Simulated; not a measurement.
A: CdGeAs2 (chalcopyrite), a = b = 5.9812 Å, c = 11.2983 Å, α = β = γ = 90.00°
B: La (dhcp type, space group P6_3/mmc), a = 3.786 Å, b = 3.786 Å, c = 12.033 Å, α = 90.00°, β = 90.00°, γ = 120.00°
C: SiSe2 (SiS2 type, space group Ibam), a = 6.241 Å, b = 9.999 Å, c = 5.878 Å, α = β = γ = 90.00°
D: Zn (hcp, Mg type), a = 2.6468 Å, b = 2.6468 Å, c = 4.6794 Å, α = 90.00°, β = 90.00°, γ = 120.00°
E: Mg (hcp, Mg type), a = b = 3.1731 Å, c = 5.1825 Å, α = β = 90.00°, γ = 120.00°

Scan: energy against volume (even scaling of the relaxed cell, symmetry kept). One method and one kind of scan serve all of them; meshes and ranges differ. All were relaxed with their symmetry unable to fall. La is run without spin polarisation. Relaxed CdGeAs2 has the space group of a phase filed in the COD or a table of measured cells, and wasn't matched to it further. The relaxed volume of SiSe2 is well above the measured one; the method has no dispersion term.

Put the candidates in order of bulk modulus at fixed cell shape (fitted), highest first, for r2SCAN (plane waves to 500 eV, PAW, scalar-relativistic).

D (93.0 GPa), A (61.3 GPa), E (39.6 GPa), B (23.3 GPa), C (13.6 GPa)

(Under strain, the slope of the energy per volume gives the stress and its curvature an elastic modulus.)
